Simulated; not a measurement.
## Relaxation of ThGeS, step by step

The computed numbers are results of PBEsol, scalar-relativistic (no spin polarisation) in a plane-wave PAW code at 420 eV, Γ-centred 6×6×6 mesh, 0.05 eV Gaussian smearing. The datasets are the program's generated set soft_2.

The chain of runs began from a cell as deposited in COD, expanded in volume.

```yaml
crystal:
  lattice:
    - [-2.0334685626, 2.0334685626, 8.8433773383]
    - [2.0334685626, -2.0334685626, 8.8433773383]
    - [2.0334685626, 2.0334685626, -8.8433773383]
  atoms:
    - { symbol: Th, position: [0.1394, 0.1394, 0.0] }
    - { symbol: Th, position: [0.8606, 0.8606, 0.0] }
    - { symbol: Ge, position: [0.5, 0.0, 0.5] }
    - { symbol: Ge, position: [0.0, 0.5, 0.5] }
    - { symbol: S, position: [0.3113, 0.3113, 0.0] }
    - { symbol: S, position: [0.6887, 0.6887, 0.0] }
basis:
  ecutwfc: 420
  ecutrho_ratio: 4
kpoints:
  mp_grid: { grid: [6, 6, 6] }
hamiltonian:
  xc: pbesol
scf:
  occupations: { method: gaussian, width: 0.05 }
output:
  forces: true
  stress: true
  eigenvalues: true
relax:
  f_tol: 0.04
  max_steps: 40
  cell: { stress_tol: 0.4, fix: [volume] }
```

Launched as:
```sh
dft run input.yaml --threads 4 --pin off --max-ram 8192MiB --backend cpu --events-out ev --progress --plain --runs-dir out
```

Positions (Å) and forces (eV/Å) at the first step:

```xyz
6
Lattice="-2.033 2.033 8.843 2.033 -2.033 8.843 2.033 2.033 -8.843" Properties=species:S:1:pos:R:3:forces:R:3 pbc="T T T"
Th    0.000    0.000    2.466    0.000    0.000   -0.018
Th    0.000    0.000   15.221    0.000    0.000    0.018
Ge    0.000    2.033    0.000    0.000    0.000    0.000
Ge    2.033    0.000    0.000    0.000    0.000    0.000
S     0.000    0.000    5.506    0.000    0.000    0.139
S     0.000    0.000   12.181    0.000    0.000   -0.139
```

Where does the relaxation end?

After 3 further evaluations the energy is 0.8 meV/atom lower and the largest force component 0.007 eV/Å; space group I4/mmm. The volume was held, and the pressure there is -10.0 GPa, so this isn't the equilibrium cell.
```xyz
6
Lattice="-2.037 2.037 8.817 2.037 -2.037 8.817 2.037 2.037 -8.817" Properties=species:S:1:pos:R:3 pbc="T T T"
Th    0.000    0.000    2.455
Th    0.000    0.000   15.179
Ge    0.000    2.037    0.000
Ge    2.037    0.000    0.000
S     0.000    0.000    5.518
S     0.000    0.000   12.116
```

The course:

```tsv
step	E − E(end) (meV/atom)	largest force component (eV/Å)	P (GPa)	a (Å)	b (Å)	c (Å)	accepted
1	0.80	0.139	-10.03	9.299	9.299	9.299	yes
2	1.24	0.137	-10.03	9.220	9.220	9.220	no
3	0.00	0.007	-10.02	9.275	9.275	9.275	yes
4	0.00	0.007	-10.02	9.275	9.275	9.275	yes
```


Step 3 in full:

```xyz
6
Lattice="-2.037 2.037 8.817 2.037 -2.037 8.817 2.037 2.037 -8.817" Properties=species:S:1:pos:R:3:forces:R:3 pbc="T T T"
Th    0.000    0.000    2.455    0.000    0.000   -0.005
Th    0.000    0.000   15.179    0.000    0.000    0.005
Ge    0.000    2.037    0.000    0.000    0.000    0.000
Ge    2.037    0.000    0.000    0.000    0.000    0.000
S     0.000    0.000    5.518    0.000    0.000    0.007
S     0.000    0.000   12.116    0.000    0.000   -0.007
```


For elements this heavy, spin–orbit coupling would shift levels and gaps; it isn't included here. The k-mesh is coarse, so small energy differences aren't converged.

Time and hardware: a run of the PBEsol fixed-volume relaxation behind this (6 atoms in its input) took 16 s (wall time) on 4 threads of AMD EPYC 7B13 (Zen 3), with a peak memory of 0.68 GiB. The host was shared, and the program was a development build.
